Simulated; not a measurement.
## HfTi4Si: balancing the decomposition

Computed with DFT PBE, scalar-relativistic, plane waves, PAW. Settings: cutoff 420 eV, Γ-centred meshes spaced at most about 0.3 Å⁻¹, and about 0.25 Å⁻¹ or finer for metals (2π included), Gaussian smearing. No spin polarisation.

Formation energies are uncorrected and refer to the elements' standard structures at the same level.

Temperature and zero-point effects are left out. Spin–orbit coupling, which can matter for Hf, is left out.

A trial structure of HfTi4Si (reached from: CeYFe4 type (F-43m); relaxed: space group F-43m (No. 216), a = 7.501 Å) has a formation energy of 0.168 eV/atom. At its composition the lowest mixture among the elements and 12 reference phases computed alike (others may be missing) consists of these:

```json
{"phase": "Ti (solid)", "source": "element", "ΔE_f (eV/atom)": "-0.005"}
{"phase": "Hf2Si (I4/mcm)", "source": "Materials Project", "ΔE_f (eV/atom)": "-0.740"}
{"phase": "Ti5Si3 (P6_3/mcm)", "source": "COD", "ΔE_f (eV/atom)": "-0.775"}
```

The lowest database cell of Ti (-0.005) lies slightly below the reference, hence the non-zero entry.

Problem. Write the balanced decomposition and find its energy per atom, per formula unit and per mole of formula units.

Solution. Balancing Hf, Ti and Si gives 6 HfTi4Si → 19 Ti + 3 Hf2Si + Ti5Si3. The left side holds 36 atoms, and the products take 19/36 (Ti), 9/36 (Hf2Si) and 8/36 (Ti5Si3) of them. The mixture therefore lies at 19/36 × (-0.005) + 9/36 × (-0.740) + 8/36 × (-0.775) = -0.360 eV/atom. The reaction energy is -0.360 − (0.168) = -0.528 eV/atom. Times 6 atoms that is -3.168 eV per HfTi4Si, and times 96.485 it is -306 kJ per mole of HfTi4Si. Decomposition is downhill, so the trial structure is unstable against this mixture.
